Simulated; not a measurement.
Pressure against volume in InH₂F₃

The structure comes from a generated guess, relaxed at this level; another structure or a mixture of phases may lie lower.

All numbers below come from DFT PBE, scalar-relativistic, plane waves, PAW. The final run on the 6-atom cell used 420 eV, a Γ-centred 6×6×6 mesh, 0.02 eV smearing and no spin polarisation.

```cif
data_structure
_symmetry_space_group_name_H-M 'P 1'
_symmetry_Int_Tables_number 1
_cell_length_a 4.2100
_cell_length_b 4.2100
_cell_length_c 4.2100
_cell_angle_alpha 89.426
_cell_angle_beta 89.426
_cell_angle_gamma 89.426
_cell_volume 74.60
loop_
_atom_site_label
_atom_site_type_symbol
_atom_site_fract_x
_atom_site_fract_y
_atom_site_fract_z
_atom_site_occupancy
In1 In 0.50000 0.50000 0.50000 1
H1 H 0.05073 0.05073 0.05073 1
H2 H 0.94927 0.94927 0.94927 1
F1 F 0.50000 0.00000 0.50000 1
F2 F 0.00000 0.50000 0.50000 1
F3 F 0.50000 0.50000 0.00000 1
```

The cell was set to several volumes, with shape and atoms relaxed at each where symmetry leaves them free. Pressure is positive in compression, and energies count from the lowest row.

| row | V (Å³/atom) | P (GPa) | ΔE (meV/atom) | gap on mesh (eV) |
| --- | --- | --- | --- | --- |
| 1 | 10.942 | 14.36 | 59.2 | 5.03 |
| 2 | 11.315 | ? | ? | ? |
| 3 | 11.688 | 5.95 | 13.1 | 4.49 |
| 4 | 12.061 | 2.72 | 3.1 | 4.15 |
| 5 | 12.434 | 0.00 | 0.0 | 3.83 |
| 6 | 12.807 | -2.28 | 2.7 | 3.53 |
| 7 | 13.180 | -4.20 | 10.3 | 3.25 |
| 8 | 13.678 | -6.28 | 26.6 | 2.90 |

Question: Find B = −V·ΔP/ΔV from rows 4 and 6 and from rows 1 and 3, and from the two its slope B′ and its value B0 at zero pressure.

Answer: Rows 4 and 6 give −(12.061 + 12.807)/2 × (-2.28 − (2.72))/(12.807 − 12.061) = 83.3 GPa at a mean pressure of 0.22 GPa. Rows 1 and 3 give −(10.942 + 11.688)/2 × (5.95 − (14.36))/(11.688 − 10.942) = 127.6 GPa at a mean pressure of 10.15 GPa. So B′ = (127.6 − 83.3)/(10.15 − (0.22)) = 4.46 and B0 = 83.3 − 4.46 × (0.22) = 82.3 GPa. A third-order Birch–Murnaghan fit to all the energies gives B0 = 82.7 GPa and B′ = 4.7.

Question: Estimate the pressure and energy of row 2.

Answer: From row 5, V0 = 12.434 × (1 + (0.00)/82.3) = 12.434 Å³/atom. Murnaghan's form P = (B0/B′)·[(V0/V)^B′ − 1] gives (82.3/4.46) × [(12.434/11.315)^4.46 − 1] = 9.65 GPa; the computed pressure is 9.79 GPa, so the estimate is off by -0.14 GPa. The work of compression from row 3, with the mean of the two pressures, gives ΔE = 13.1 + (9.65 + 5.95)/2 × (11.688 − 11.315)/160.2 × 1000 = 31.3 meV/atom (1 eV/Å³ = 160.2 GPa); the computed value is 31.3 meV/atom.

Question: Fit the gap against pressure through the other rows and estimate it at the computed pressure of row 2.

Answer: Over the 7 rows the mean pressure is 1.4671 GPa and the mean gap is 3.883 eV. The sums of products of deviations are S_xx = 296.2 and S_xy = 30.45, so the slope is 30.45/296.2 = 0.1028 (r = 0.98, rms misfit 0.13 eV). At 9.79 GPa the line gives 3.883 + (0.1028) × (9.79 − 1.4671) = 4.74 eV. The computed value is 4.80 eV, so the line is off by -0.06 eV, no more than the largest miss among the fitted rows (0.19 eV).

Kohn–Sham gaps at this level usually fall short of measured ones. All volumes keep the k mesh of the relaxed cell. A later test with randomly moved atoms came back to the same energy, though modes that don't fit the test's cell weren't probed.

Run times: 9 of the runs behind this (inputs of 6 atoms; 1 unconverged or failed) lasted 19 to 34 s of wall time each (median 23 s), on one thread of Arm Neoverse N1. For example: PBE fixed-volume relaxation (7 runs), 19 to 26 s each; PBE cell relaxation, 25 s. Launch command: `dft run input.yaml --threads 1 --pin off --max-ram 2560MiB --backend cpu --events-out ev --progress --plain --runs-dir out`. This isn't a like-for-like benchmark. The hosts were shared, so the times are rough. The program was a development build.
